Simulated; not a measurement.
SnS$_{2}$:
Space group P-3m1 (No. 164); a = b = 3.702 Å, c = 6.983 Å, α = β = 90.00°, γ = 120.00°

```json
[
 {"atom": "Sn", "site": "1a", "symmetry": "-3m.", "x": "0.0000", "y": "0.0000", "z": "0.0000"},
 {"atom": "S", "site": "2d", "symmetry": "3m.", "x": "0.3333", "y": "0.6667", "z": "0.2117"}
]
```

Relaxed at zero pressure with DFT-PBE with PAW potentials.

Problem. The volume is lowered by 3 % and shape and atoms relax at that volume. What pressure results, and how do the axes share the change?

Solution. 0.1 GPa; a -0.1 %, b -0.1 %, c -2.9 %; the energy rises by 0 meV/atom.

Problem. Give the new structure.

Solution. 
Space group P-3m1 (No. 164); a = b = 3.701 Å, c = 6.780 Å, α = β = 90.00°, γ = 120.00°

```tsv
atom	site	symmetry	x	y	z
Sn	1a	-3m.	0.0000	0.0000	0.0000
S	2d	3m.	0.3333	0.6667	0.2180
```

The phase is kept; no other phase was compared at this pressure.

The PBE relaxation kept the symmetry of its start. The volume lies over 15 % above that of the usual cell of this phase: another minimum, or an error of the functional. A crystal of weakly bound layers computed without a dispersion correction: the cell and the soft elastic constants depend strongly on that. Scalar-relativistic: spin–orbit coupling is off unless named, which matters more the heavier the elements.

Potentials: the later of the program's two PAW sets.
